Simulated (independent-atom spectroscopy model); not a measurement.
**CsTaGeS₅: electron backscattering and penetration**

Material: CsTaGeS₅, density 4.077 g/cm³ (from a DFT-relaxed cell). Monte Carlo simulation with 6000 electron tracks, free-atom Dirac elastic cross sections and the Joy-Luo stopping power; no straggling, secondaries or channelling.

Input settings:

```yaml
task: "sem"
elements: ["Cs", "Ta", "Ge", "S"]
counts: [1, 1, 1, 5]
density: 4.077   # g/cm^3
beam_energy: [3, 5, 50]   # keV
tilt: 0   # deg
```

Beam tilt 0° from the normal.

| beam (keV) | backscatter coefficient | mean exit energy / beam energy | depth holding 99 % of tracks (nm) | median deposition depth (nm) | radius holding 90 % of exits (nm) |
| --- | --- | --- | --- | --- | --- |
| 3 | 0.34 | 0.71 | 120 | 38 | 59 |
| 5 | 0.34 | 0.71 | 260 | 80 | 130 |
| 50 | 0.37 | 0.72 | 10000 | 3100 | 5800 |

Run: 1.9 s of CPU time on 1 thread of Intel(R) Xeon(R) Processor @ 2.60GHz (shared host), peak memory 0.87 GiB.
